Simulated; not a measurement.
Data:

SnS$_{2}$ (CdI2 type)

```cif
data_S2Sn
_chemical_formula_sum 'Sn1 S2'
_space_group_name_H-M_alt 'P-3m1'
_space_group_IT_number 164
_space_group_name_Hall '-P 3 2"'
_cell_length_a 3.66069
_cell_length_b 3.66069
_cell_length_c 5.96515
_cell_angle_alpha 90.000
_cell_angle_beta 90.000
_cell_angle_gamma 120.000
loop_
_atom_site_label
_atom_site_type_symbol
_atom_site_symmetry_multiplicity
_atom_site_Wyckoff_symbol
_atom_site_fract_x
_atom_site_fract_y
_atom_site_fract_z
_atom_site_occupancy
Sn1 Sn 1 a 0.00000 0.00000 0.00000 1
S1 S 2 d 0.33333 0.66667 0.24552 1
```

Equation-of-state scan: isotropic scaling of the cell above, V₀ being its volume. The atoms relax within the cell's symmetry.

The numbers are results of r2SCAN+rVV10 (plane waves to 500 eV, PAW, scalar-relativistic), not measurements. k mesh 11×11×6 (Γ-centred), Fermi-Dirac smearing 0.05 eV. E stands for the smeared free energy. Compression counts positive. With the shape held, the modulus is that of even scaling; a crystal free to change shape is softer. SnS2 was relaxed with its symmetry unable to fall. ΔE is measured from the relaxed starting cell.

The scan covers V/V₀ from 0.940 to 1.060 in 9 points.

Task: What bulk modulus at fixed cell shape B₀ follows from a third-order Birch-Murnaghan fit?

Result: 46.2 GPa.

Task: What is the fitted pressure derivative B₀′?

Result: 4.7.

(A scan under strain: stresses follow from slopes of the energy per volume, elastic moduli from its curvatures.)
